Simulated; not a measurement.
Phonons of ZnGeP2 (chalcopyrite) at Γ.

ZnGeP2 (chalcopyrite)

```
CELL_PARAMETERS angstrom
     -2.74995     2.74995     5.42220
      2.74995    -2.74995     5.42220
      2.74995     2.74995    -5.42220
ATOMIC_POSITIONS crystal
  Zn 0.75000 0.25000 0.50000
  Zn 0.00000 0.00000 0.00000
  Ge 0.25000 0.75000 0.50000
  Ge 0.50000 0.50000 0.00000
  P  0.12838 0.12500 0.50338
  P  0.62162 0.62500 0.49662
  P  0.37500 0.87162 0.99662
  P  0.87500 0.37838 0.00338
```

The numbers are results of PBE (plane waves to 420 eV, PAW, scalar-relativistic), not measurements. Harmonic phonons by density-functional perturbation theory on a 8×8×8 k mesh, in cm⁻¹; i marks imaginary ones, q is in fractions of the reciprocal vectors of the cell shown, and the three acoustic modes at Γ are left out. The non-analytic (LO-TO) term is not included, so polar modes at Γ have their transverse values. Relaxed ZnGeP2 has the space group of a phase filed in the COD or a table of measured cells, and wasn't matched to it further. ZnGeP2 was relaxed with its symmetry unable to fall.

```json
[
 {"q": "Γ", "wavenumbers (cm⁻¹)": "95 (×2), 116, 118, 136 (×2), 194 (×2), 234, 306, 309, 314 (×2), 325, 342, 346 (×2), 357 (×2), 364, 373"}
]
```

The structure shows no imaginary mode at these points (lowest 95 cm⁻¹ at Γ); other wave vectors were not tested.

Highest mode: 373 cm⁻¹ at Γ.
